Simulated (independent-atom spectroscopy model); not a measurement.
X-ray reflectivity of TaN / WS₂ / InP

Simulated: specular X-ray reflectivity by Parratt recursion with Névot-Croce roughness and Henke factors; no beam divergence or background; θ is the grazing angle of incidence, not 2θ. Photon energy 8047.8 eV; layers from the top.

```csv
layer,density (g/cm³),thickness (nm),roughness of its top (nm)
TaN,13.22,44.4,0.65
WS₂,6.74,15.7,0.15
InP,4.81,substrate,0.99
```

(θ (°), log₁₀ R): (0.070, -0.01), (0.090, -0.01), (0.110, -0.02), (0.130, -0.02), (0.150, -0.02), (0.170, -0.03), (0.190, -0.03), (0.210, -0.03), (0.230, -0.04), (0.250, -0.04), (0.270, -0.05), (0.290, -0.05), (0.310, -0.06), (0.330, -0.07), (0.350, -0.08), (0.370, -0.09), (0.390, -0.10), (0.410, -0.13), (0.430, -0.17), (0.450, -0.25), (0.470, -0.44), (0.490, -0.66), (0.510, -0.84), (0.530, -0.95), (0.550, -1.22), (0.570, -1.17), (0.590, -1.29), (0.610, -1.63), (0.630, -1.47), (0.650, -1.48), (0.670, -1.89), (0.690, -1.87), (0.710, -1.69), (0.730, -1.88), (0.750, -2.25), (0.770, -2.12), (0.790, -1.97), (0.810, -2.11), (0.830, -2.53), (0.850, -2.46)

The reflectivity stays below one half from 0.47° on. Away from its ends the grid shows 5 minima deeper than 0.02 in log₁₀ R, and log₁₀ R is -2.5 at 0.85°. Above the critical angle this step would barely resolve the fastest fringes.
